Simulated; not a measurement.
T-carbon (diamond with each atom replaced by a C₄ tetrahedron; space group Fd-3m, No. 227; C on 32e) under volume change, PBEsol in a plane-wave PAW code, atoms relaxed at each volume in a fixed cubic cell.

```tsv
V (Å³/atom)	E − E(relaxed) (meV/atom)	P (GPa)	gap on the k-mesh (eV)
11.947	___	___	___
12.341	26.6	11.36	2.18
12.735	6.3	5.27	2.22
13.129	0.0	-0.01	2.25
13.523	5.8	-4.59	2.30
13.916	___	___	___
14.310	47.4	-11.96	2.39
```

### Question
Complete the blanks.

### Answer

- 13.916, E − E(relaxed) (meV/atom): 22.0
- 13.916, P (GPa): -8.54
- 13.916, gap on the k-mesh (eV): 2.34
- 11.947, E − E(relaxed) (meV/atom): 63.0
- 11.947, P (GPa): 18.39
- 11.947, gap on the k-mesh (eV): 2.15

### Question
What does a third-order Birch–Murnaghan fit give for V₀, B₀ and B′?

### Answer
V₀ = 13.13 Å³/atom, B₀ = 163 GPa, B′ = 3.8.

### Question
How does the gap respond to pressure near equilibrium?

### Answer
dE_g/d ln V ≈ 1.3 eV, so dE_g/dP = −(dE_g/d ln V)/B₀ ≈ -7.9 meV/GPa (for the gap sampled on this mesh).

The start of the workflow was typed in or built on a structure type. It is not diamond, the usual phase of carbon in this space group. Symmetry was held in the PBEsol relaxation; its stability against distortions is not shown here.

Potentials: the earlier of the program's two PAW sets. The files were generated under PBE; for other functionals the program regenerates the frozen cores, and for LDA and PBEsol the local potential too.
